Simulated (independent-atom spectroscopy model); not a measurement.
Model calculation of the specular X-ray reflectivity by Parratt recursion with Névot-Croce roughness and Henke factors; no beam divergence or background; θ is the grazing angle of incidence, not 2θ. Photon energy 8047.8 eV (λ = 1.5406 Å).

Q: A film of MgF₂ lies on InP (density 4.81 g/cm³, roughness 0.93 nm). What thickness, density and surface roughness give this curve?

(θ (°), log₁₀ R): (0.090, 0.00), (0.130, -0.01), (0.170, -0.01), (0.210, -0.01), (0.250, -0.05), (0.290, -0.35), (0.330, -1.14), (0.370, -1.98), (0.410, -1.51), (0.450, -1.98), (0.490, -2.99), (0.530, -2.28), (0.570, -2.31), (0.610, -2.91), (0.650, -3.21), (0.690, -2.79), (0.730, -2.90), (0.770, -3.47), (0.810, -3.55), (0.850, -3.24), (0.890, -3.37), (0.930, -3.85), (0.970, -3.89), (1.010, -3.65), (1.050, -3.76), (1.090, -4.16), (1.130, -4.20), (1.170, -4.02), (1.210, -4.11), (1.250, -4.43), (1.290, -4.50), (1.330, -4.36), (1.370, -4.43), (1.410, -4.68), (1.450, -4.77), (1.490, -4.68), (1.530, -4.74), (1.570, -4.94), (1.610, -5.03), (1.650, -4.98)

A: The curve was made with thickness 26.7 nm, density 2.95 g/cm³ and roughness 0.47 nm. In a fit the fringe spacing fixes the thickness, the fringe contrast the density (the film is lighter than the substrate, whose critical angle can dominate), and the decay at high angle the roughness. Three successive clear minima on this grid, from 1.29° to 1.61°, give λ/(2Δsin θ) ≈ 28 nm without a refraction correction.
